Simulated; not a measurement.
Input:

Input:
```yaml
crystal:
  lattice:
    - [3.1785791483, 1.8351535269, 1.291084975]
    - [-3.1785791483, 1.8351535269, 1.291084975]
    - [0.0, -3.6703070539, 1.291084975]
  atoms:
    - { symbol: C, position: [0.9993849923, 0.689805324, 0.4994874955] }
    - { symbol: C, position: [0.0006150077, 0.310194676, 0.5005125045] }
    - { symbol: C, position: [0.4994874955, 0.9993849923, 0.689805324] }
    - { symbol: C, position: [0.5005125045, 0.0006150077, 0.310194676] }
    - { symbol: C, position: [0.689805324, 0.4994874955, 0.9993849923] }
    - { symbol: C, position: [0.310194676, 0.5005125045, 0.0006150077] }
    - { symbol: C, position: [0.6986944383, 0.6986944383, 0.6986944383] }
    - { symbol: C, position: [0.3013055617, 0.3013055617, 0.3013055617] }
kpoints:
  mp_grid: { grid: [9, 9, 9] }
basis: { xc_grid: 2 }
hamiltonian:
  xc: pbe
  pseudopotentials: { paw: { folder: ./paw }, kind: paw }
scf:
  occupations: { method: gaussian, width: 0.01 }
relax:
  f_tol: 0.01
  max_steps: 60
  cell: { stress_tol: 0.03 }
output: { eigenvalues: true }
```

Output (shortened):

```
Pseudopotential: C, paw, valence charge 4
Functional definition: PBE
Crystal: 8 atoms, lattice volume = 45.187 Å³
Basis set: ecut = 420 eV, 923 PW (Γ), exchange–correlation on 54×54×54 points (8 copies of the dense FFT grid, shifted against one another)
Bands: 24, of which v1, the nominal top of the filled ones, is band 16 counted from 1 (15 counted from 0)
Symmetry: 6 space group operations
Space group: R-3 (ITA 148), of the structure as read, at distance tolerance 3.6e-5 Å
k-points: 125 of 729
SCF iter   1: F=—  HF=-2001.404011 eV  |F-HF|=—  |Δ(HF+E_count)|=         —  Δρ=1.26e-1  dr2=4.75e0  ethr=3.10e-3  ⟨swp⟩=5.9  Hψ=13984  notcnv=0
preconditioner: auto → none
SCF iter   2: F=—  HF=-2000.010949 eV  |F-HF|=—  |Δ(HF+E_count)|=    1.39e0  Δρ=5.11e-2  dr2=5.85e-1  ethr=3.10e-3  ⟨swp⟩=2.4  Hψ=6668  notcnv=0  defer=312
SCF iter   3: F=—  HF=-1999.914574 eV  |F-HF|=—  |Δ(HF+E_count)|=   9.64e-2  Δρ=9.74e-3  dr2=2.01e-2  ethr=1.83e-3  ⟨swp⟩=3.0  Hψ=5376  notcnv=0  defer=312
SCF iter   4: F=—  HF=-1999.913706 eV  |F-HF|=—  |Δ(HF+E_count)|=   8.69e-4  Δρ=1.87e-3  dr2=7.34e-4  ethr=6.29e-5  ⟨swp⟩=2.6  Hψ=4903  notcnv=0  defer=312
SCF iter   5: F=—  HF=-1999.913837 eV  |F-HF|=—  |Δ(HF+E_count)|=   1.31e-4  Δρ=7.75e-4  dr2=3.47e-4  ethr=2.29e-6  ⟨swp⟩=2.0  Hψ=5087  notcnv=0  defer=312
SCF iter   6: F=—  HF=-1999.913740 eV  |F-HF|=—  |Δ(HF+E_count)|=   9.76e-5  Δρ=1.18e-4  dr2=2.56e-6  ethr=1.08e-6  ⟨swp⟩=2.0  Hψ=4783  notcnv=0  defer=312
SCF iter   7: F=—  HF=-1999.913734 eV  |F-HF|=—  |Δ(HF+E_count)|=   5.33e-6  Δρ=2.29e-5  dr2=5.84e-8  ethr=3.13e-10  ⟨swp⟩=9.8  Hψ=16142  notcnv=0
SCF iter   8: F=-1999.913734 eV  HF=-1999.913734 eV  |F-HF|=3.59e-10  |Δ(HF+E_count)|=   1.20e-7  Δρ=2.75e-6  dr2=1.44e-9  ethr=1.83e-10  ⟨swp⟩=3.0  Hψ=9778  notcnv=0
SCF 1 converged in 8 iterations: F = -1999.913734 eV  dr2 = 1.44e-9
relax step   1: F+E_penalty+E_count = -1999.91373432 eV  Δ(F+E_penalty+E_count) = +0.000e0 eV  max|allowed force component| = 2.594e-3 eV/Å  Δτ_max = 0.0000 Å  P = +0.017 GPa  Ω = 45.187 Å³  (8 SCF iters, dr2 threshold 1.00e-7 eV, accepted)
Crystal: 8 atoms, lattice volume = 45.188 Å³
iter 1 solved again at ethr=1.02e-10 eV; its pass at ethr=3.10e-3 eV (dr2=3.28e-8 eV) is discarded
SCF iter   1: F=—  HF=-1999.913736 eV  |F-HF|=—  |Δ(HF+E_count)|=         —  Δρ=1.01e-5  dr2=2.99e-8  ethr=1.02e-10  ⟨swp⟩=2.2  Hψ=15744  notcnv=0
preconditioner: auto → none
SCF iter   2: F=-1999.913732 eV  HF=-1999.913732 eV  |F-HF|=5.15e-10  |Δ(HF+E_count)|=   4.49e-6  Δρ=3.80e-6  dr2=2.77e-9  ethr=9.78e-12  ⟨swp⟩=3.1  Hψ=11742  notcnv=0
SCF 2 converged in 2 iterations: F = -1999.913732 eV  dr2 = 2.77e-9
relax step   2: F+E_penalty+E_count = -1999.91373191 eV  Δ(F+E_penalty+E_count) = +2.408e-6 eV  max|allowed force component| = 1.593e-3 eV/Å  Δτ_max = 0.0000 Å  P = +0.008 GPa  Ω = 45.188 Å³  energy of the carried Pulay correction = -2.655e-6 eV  (2 SCF …
Crystal: 8 atoms, lattice volume = 45.188 Å³
iter 1 solved again at ethr=4.62e-8 eV; its pass at ethr=3.10e-3 eV (dr2=1.48e-5 eV) is discarded
SCF iter   1: F=—  HF=-1999.913736 eV  |F-HF|=—  |Δ(HF+E_count)|=         —  Δρ=3.84e-6  dr2=2.87e-9  ethr=4.62e-8  ⟨swp⟩=3.3  Hψ=23707  notcnv=0
preconditioner: auto → none
SCF iter   2: F=—  HF=-1999.913732 eV  |F-HF|=—  |Δ(HF+E_count)|=   4.46e-6  Δρ=1.72e-6  dr2=4.98e-10  ethr=8.97e-12  ⟨swp⟩=3.0  Hψ=5356  notcnv=0
SCF iter   3: F=—  HF=-1999.913732 eV  |F-HF|=—  |Δ(HF+E_count)|=  6.09e-11  Δρ=4.42e-7  dr2=9.50e-11  ethr=1.56e-12  ⟨swp⟩=2.6  Hψ=4795  notcnv=0
SCF iter   4: F=-1999.913732 eV  HF=-1999.913732 eV  |F-HF|=4.55e-13  |Δ(HF+E_count)|=  2.23e-11  Δρ=1.25e-7  dr2=3.36e-12  ethr=1.00e-12  ⟨swp⟩=6.0  Hψ=11679  notcnv=0
SCF 3 converged in 4 iterations: F = -1999.913732 eV  dr2 = 3.36e-12
relax step   3: F+E_penalty+E_count = -1999.91373191 eV  Δ(F+E_penalty+E_count) = -2.615e-10 eV  max|allowed force component| = 1.574e-3 eV/Å  Δτ_max = 0.0000 Å  P = +0.007 GPa  Ω = 45.188 Å³  stress off target by 1.71e-2 GPa  SCF on the basis re-selected at …
basis re-selected at this cell: Δ(F+E_penalty+E_count) = -2.615e-10 eV, ΔP =  0.000 GPa vs the last step
the relaxation is at rest under the 6 symmetry operations that the run kept from its start: a minimum is not shown …
SCF converged after 4 iterations
Stability not checked: this state was not tested for a lower state beside it, because too few of the mixer's solves of this state at the end of the SCF gave a …
Free energy (F): -1999.913732 eV
Harris-Foulkes:  -1999.913732 eV  (|F-HF|=4.55e-13)
Internal energy: -1999.913732 eV  (E = F + TS)
E sigma→0 (E₀):  -1999.913732 eV
Fermi energy:    14.527199 eV
--- Per-component energies (eV) ---
  E_band       = 150.561490
  E_kinetic    = 707.599277
  E_local      = -416.143443  (includes V_loc(G=0)·N_el)
  E_nonlocal   = 184.928825
  E_hartree    = 101.024847
  E_xc         = -379.148036
  E_vxc        = -468.241296  (∫ρ·V_xc dr)
  E_paw        = -798.112988  (= ΣΔE_a)
  E_vpaw       = -59.631713  (= ΣTr[D̂ρ^β])
  E_aug_tail   = 0.000144  (compensation charges beyond the density's cutoff)
  E_ewald      = -1400.062357
  E_smearing   =  0.000000  (= −TS)
  E_closure    =  0.000000  (closes the sum)
  Σ components = -1999.913732   (vs F -1999.913732, Δ=0.00e0)
  [band-id]    e_kinetic+e_local+e_nonlocal+2·e_hartree+e_vxc+e_vpaw+e_augmentation_tail = 150.561488   (vs E_band 150.561490, Δ=-2.08e-6)
--- Forces (eV/Å), atoms counted from 1 ---
  atom   1  C     -0.00041304    -0.00066860     0.00001911
  atom   2  C      0.00041304     0.00066860    -0.00001911
  atom   3  C      0.00078555    -0.00002340     0.00001911
  atom   4  C     -0.00078555     0.00002340    -0.00001911
  atom   5  C     -0.00037251     0.00069200     0.00001911
  atom   6  C      0.00037251    -0.00069200    -0.00001911
  atom   7  C      0.00000000     0.00000000     0.00157434
  atom   8  C      0.00000000     0.00000000    -0.00157434
  max |Σ_I F_I| component: 4.68e-17 eV/Å
--- Stress (GPa, compression-positive) ---
        0.002648      -0.000003       0.000000
        0.000003       0.002648       0.000000
        0.000000       0.000000       0.017070
  P = ⅓ Tr σ = 0.0075 GPa (0.075 kbar)
--- Band table (eV; the first three rows and the last of 125) ---
  k-point 0: bands = ["-8.4038", "0.8555", "0.8555", "1.9812", "2.2676", "2.2676", "2.3526", "3.5308", "5.2472", "5.2472", "6.0700", "6.7920", "6.7920", "11.0058", "11.0780", "11.0780", "19.1702", "20.4310", "20.4310", "22.1356", "22.1356", "22.7455", "23.0789", "23.2368"]
  k-point 1: bands = ["-8.2703", "-0.1103", "0.5780", "1.5599", "2.0994", "2.3685", "3.2551", "3.6479", "4.7947", "5.5098", "6.7084", "7.2166", "7.7485", "10.6088", "10.7106", "11.1117", "19.4415", "20.0254", "20.7008", "21.4218", "21.9251", "22.1621", "23.1464", "23.5820"]
  k-point 2: bands = ["-7.8772", "-1.6557", "0.0908", "1.2118", "1.6550", "2.0004", "3.6394", "4.4715", "5.3548", "6.2853", "7.7577", "8.1506", "9.2496", "9.7068", "9.9884", "11.2495", "18.6763", "19.8434", "20.3507", "20.7129", "21.4786", "22.3050", "22.6362", "23.4406"]
  k-point 124: bands = ["-4.5484", "-3.7769", "-3.3513", "-1.1381", "-0.2216", "0.2778", "6.1763", "7.1763", "7.2628", "8.1300", "8.5247", "9.0283", "10.2262", "10.9522", "12.5883", "12.7055", "17.7977", "19.5058", "19.7248", "20.2271", "20.5462", "21.1448", …
--- Relaxed structure (2 steps of the walk, 2 accepted, 1 SCFs on fresh bases) ---
  F+E_penalty+E_count = -1999.91373191 eV   max|allowed force component| = 1.574e-3 eV/Å   (the final SCF, on the basis selected at the relaxed cell)
  cell:  # Å, volume = 45.1876 Å³
    - [3.178588153492907, 1.8351587260454183, 1.2910994943539593]
    - [-3.178588153492907, 1.8351587260454183, 1.2910994943539593]
    - [0.0, -3.670317452140837, 1.2910994942828893]
  atoms:
    - { symbol: C, position: [0.9993888099803536, 0.6898092958941411, 0.4994941928242246] }
    - { symbol: C, position: [0.0006111900196466569, 0.31019070410585914, 0.5005058071757753] }
    - { symbol: C, position: [0.4994941928242248, 0.9993888099803535, 0.6898092958941411] }
    - { symbol: C, position: [0.5005058071757753, 0.0006111900196466014, 0.310190704105859] }
    - { symbol: C, position: [0.689809295894141, 0.49949419282422464, 0.9993888099803532] }
    - { symbol: C, position: [0.310190704105859, 0.5005058071757753, 0.0006111900196465458] }
    - { symbol: C, position: [0.6986993137714809, 0.6986993137714809, 0.6986993137714808] }
    - { symbol: C, position: [0.30130068622851935, 0.30130068622851935, 0.3013006862285193] }
```

Cost: roughly 40 core-seconds on shared cores.

The start of the workflow was typed in or built on a structure type; neither database checked (COD, Materials Project) lists it. It is not the phase usual at ambient conditions (space group No. 194, 227). Symmetry was held in the PBE relaxation; its stability against distortions is not shown here.

Potentials: the earlier of the program's two PAW sets.

The program is a plane-wave DFT code.
